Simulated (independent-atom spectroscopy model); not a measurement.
Model calculation of the angle-resolved photoelectron peak ratio of a uniform film on a substrate, with effective attenuation lengths from TPP-2M inelastic mean free paths (nominal band gaps) corrected for elastic scattering by the single-scattering albedo, Dirac-Hartree-Slater cross sections, magic-angle geometry in the dipole approximation. Angles are from the surface normal. Film NiO (6.32 g/cm³) on SiO₂ (2.2 g/cm³), photon energy 1486.7 eV, peaks Ni 2p3/2 (film) and Si 2s (substrate).

Attenuation lengths: 1.04 nm for the film peak in the film, 1.97 nm for the substrate peak in the film and 3.46 nm in the substrate.

Question: The model is R = R∞·[1 − exp(−d/(L_f cos θ))]/exp(−d/(L_s cos θ)), with L_f and L_s the lengths of the film and substrate peaks in the film, and R∞ = 10.30 the ratio of the two bulk signals. How thick is the film?

```tsv
emission angle (°)	film/substrate ratio
0	24.3
10	24.8
20	26.4
30	29.7
40	35.6
45	40.5
50	47.5
55	58.4
```

Answer: d = 2.0 nm. At normal emission 1 − exp(−d/L_f) = 0.854 and exp(−d/L_s) = 0.362, which gives R ≈ 24.3.
